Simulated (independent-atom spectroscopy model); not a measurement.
Calculated by the mixture rule from the Elam, Ravel and Sieber tables (narrow beam). Densities come from database cells, mostly DFT-relaxed, and some compounds are hypothetical. Photon energy 5 keV.

Question: Order these materials by μ/ρ (cm²/g), smallest first.
A. Mn₄SiTeBr₂O₇ (4.439 g/cm³)
B. RbYBeF₆ (3.827 g/cm³)
C. Mn₃As (6.597 g/cm³)
D. La₃InN (6.72 g/cm³)
E. TlFeBr₄ (4.648 g/cm³)
F. RbMnO₂ (4.172 g/cm³)

Answer: C (168.0), F (233.1), B (265.0), A (317.1), D (369.0), E (439.7).
